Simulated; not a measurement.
**Debugging a calculation of Sn3Bi**

Intended: Sn3Bi, PBEsol, plane waves and PAW. The input:

```yaml
crystal:
  lattice:
    - [0.0, 3.849017, 3.849017]
    - [3.849017, 0.0, 3.849017]
    - [3.849017, 3.849017, 0.0]
  atoms:
    - { symbol: Sn, position: [0.0, 0.0, 0.0] }
    - { symbol: Sn, position: [0.25, 0.25, 0.25] }
    - { symbol: Sn, position: [0.75, 0.75, 0.75] }
    - { symbol: Bi, position: [0.5, 0.5, 0.5] }
basis:
  ecutwfc: 420
kpoints:
  mp_grid: { grid: [10, 10, 10] }
hamiltonian:
  xc: pbesol
scf:
  occupations: { method: gaussian, width: 0.1 }
  n_extra_bands: 0
output:
  forces: true
  stress: true
  eigenvalues: true
```

Command:

```bash
dft run input.yaml --threads 1 --pin off --max-ram 2560MiB --backend cpu --events-out ev --progress --plain --runs-dir out
```

From the log:

```text
Error: inconsistent input (scf.n_extra_bands, scf.occupations.method): n_bands = 29 leaves no empty band above the 29 bands per channel that the deck's 57 electrons occupy, and the occupations search for the Fermi level (a smearing at a finite width, or tetrahedra): a level found among occupied bands alone can fill a metal as an insulator …
```

Problem. Why did this happen?

Solution. The fault is no empty bands beside a smearing. A smearing spreads electrons over states above the Fermi level, and these must be among the bands solved. The cure is more bands.

The change to the input:

```diff
 scf:
-  n_extra_bands: 0
```

The mended run converges, with a pressure of -2.09 GPa, no gap.

